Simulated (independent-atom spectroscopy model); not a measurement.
## Ba₂YReO₆: photoelectron survey

Material: Ba₂YReO₆, density 7.573 g/cm³ (from a cell in the Crystallography Open Database). Simulated survey. Each area is atoms × Dirac-Hartree-Slater cross section × dipole angular factor (unpolarised light) × TPP-2M mean free path, with flat transmission and tabulated elemental binding energies, so there are no chemical shifts. The TPP-2M gap parameter is set to 0, which shortens the paths if the solid is an insulator. At this photon energy non-dipole terms are ignored and TPP-2M is extrapolated. Listed are full shells bound by more than 14 eV, with kinetic energy above 150 eV and area above 1 % of the strongest (a doublet is listed only if both partners pass the cuts on binding and kinetic energy, and then whole if its stronger partner passes 1 %); Auger lines and the 2s levels of N, O and F are left out, and shallow levels are bands in real solids.

Conditions: photon energy 5414.7 eV, 90° between source and analyser.

| binding energy (eV) | assignment | relative intensity |
| --- | --- | --- |
| 14.8 | Ba 5p3/2 | 3.2 |
| 17.0 | Ba 5p1/2 | 1.8 |
| 23.1 | Y 4p3/2 | 1.5 |
| 24.4 | Y 4p1/2 | 0.81 |
| 30.3 | Ba 5s | 2.5 |
| 34.6 | Re 5p3/2 | 4.8 |
| 40.5 | Re 4f7/2 | 3.0 |
| 42.9 | Re 4f5/2 | 2.4 |
| 43.8 | Y 4s | 1.7 |
| 45.6 | Re 5p1/2 | 2.7 |
| 83.0 | Re 5s | 2.8 |
| 89.9 | Ba 4d5/2 | 8.8 |
| 92.6 | Ba 4d3/2 | 6.4 |
| 155.8 | Y 3d5/2 | 1.9 |
| 157.7 | Y 3d3/2 | 1.3 |
| 178.6 | Ba 4p3/2 | 21.6 |
| 192.0 | Ba 4p1/2 | 11.9 |
| 253.5 | Ba 4s | 13.6 |
| 260.5 | Re 4d5/2 | 24.2 |
| 273.9 | Re 4d3/2 | 18.3 |
| 298.8 | Y 3p3/2 | 11.3 |
| 310.6 | Y 3p1/2 | 6.2 |
| 392.0 | Y 3s | 10.5 |
| 446.8 | Re 4p3/2 | 29.8 |
| 518.7 | Re 4p1/2 | 15.8 |
| 532.0 | O 1s | 24.9 |
| 625.4 | Re 4s | 13.6 |
| 780.5 | Ba 3d5/2 | 45.4 |
| 795.7 | Ba 3d3/2 | 33.0 |
| 1063.0 | Ba 3p3/2 | 91.4 |
| 1137.0 | Ba 3p1/2 | 49.4 |
| 1293.0 | Ba 3s | 48.1 |
| 1883.0 | Re 3d5/2 | 100.0 |
| 1949.0 | Re 3d3/2 | 73.3 |
| 2080.0 | Y 2p3/2 | 58.9 |
| 2156.0 | Y 2p1/2 | 31.7 |
| 2367.0 | Re 3p3/2 | 86.2 |
| 2373.0 | Y 2s | 39.3 |
| 2682.0 | Re 3p1/2 | 40.1 |
| 2932.0 | Re 3s | 28.1 |

Problem. How do the shares of the listed intensity compare with the atomic fractions?

Solution. Re: 45.8 % of the intensity, 10.0 % of the atoms; Ba: 34.7 % of the intensity, 20.0 % of the atoms; Y: 17.0 % of the intensity, 10.0 % of the atoms; O: 2.6 % of the intensity, 60.0 % of the atoms. Subshell cross sections and mean free paths differ from peak to peak.
